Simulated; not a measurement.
Data:

HgI:
```yaml
crystal:
  lattice:
    - [-2.53026, 2.53026, 5.88503]
    - [2.53026, -2.53026, 5.88503]
    - [2.53026, 2.53026, -5.88503]
  atoms:
    - { symbol: Hg, position: [0.88888, 0.88888, 0.00000] }
    - { symbol: Hg, position: [0.11112, 0.11112, 0.00000] }
    - { symbol: I, position: [0.65533, 0.65533, 0.00000] }
    - { symbol: I, position: [0.34467, 0.34467, 0.00000] }
```

This is the r²SCAN-relaxed structure.

All from plane-wave PAW r²SCAN, unless another level is named. Predict the smallest direct gap on the standard path.

2.35 eV.

Next, the band gap?

2.05 eV (indirect).

Predict the formation energy from the elements (no fitted shifts).

-0.32 eV/atom.

Predict the conduction-band minimum.

on the Γ–M line, 61 % of the way from Γ (2 equivalent valleys).

Space group I4/mmm. The first step of the workflow began from a Materials Project structure, measured or hypothetical; the Crystallography Open Database files this formula in space group No. 139, but the cells were not matched. Its standing as an ambient phase is unchecked. The r²SCAN relaxation kept the symmetry of its start; whether a distortion lowers the energy is not shown. A crystal of weakly bound molecules computed without a dispersion correction: the cell and the soft elastic constants depend strongly on that. The references are the lowest solids computed at this level, not always the standard phases. Scalar-relativistic: spin–orbit coupling is off unless named, which matters more the heavier the elements.

Potentials: the later of the program's two PAW sets.
